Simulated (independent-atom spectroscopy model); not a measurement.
X-ray reflectivity of Ta / Al₂O₃ / Si

Calculated: specular X-ray reflectivity by Parratt recursion with Névot-Croce roughness and Henke factors; no beam divergence or background; θ is the grazing angle of incidence, not 2θ. Photon energy 10000 eV; layers from the top.

```
layer  density (g/cm³)  thickness (nm)  roughness of its top (nm)
   Ta            14.86            6.11                       0.45
Al₂O₃             3.73            5.15                       0.96
   Si             2.33       substrate                       0.96
```

```csv
θ (°),log₁₀ R
0.1,-0.04
0.15,-0.07
0.2,-0.11
0.25,-0.18
0.3,-0.29
0.35,-0.45
0.4,-0.65
0.45,-0.88
0.5,-1.15
0.55,-1.47
0.6,-1.88
0.65,-2.38
0.7,-2.73
0.75,-2.66
0.8,-2.57
0.85,-2.58
0.9,-2.67
0.95,-2.81
1,-2.98
1.05,-3.15
1.1,-3.32
1.15,-3.50
1.2,-3.66
1.25,-3.78
1.3,-3.85
1.35,-3.89
1.4,-3.95
1.45,-4.03
1.5,-4.14
1.55,-4.25
1.6,-4.37
1.65,-4.49
1.7,-4.59
1.75,-4.70
1.8,-4.80
1.85,-4.89
1.9,-4.98
1.95,-5.08
2,-5.17
2.05,-5.27
```

The reflectivity stays below one half from 0.35° on. Away from its ends the grid shows 1 minimum deeper than 0.02 in log₁₀ R, and log₁₀ R is -5.3 at 2.05°.
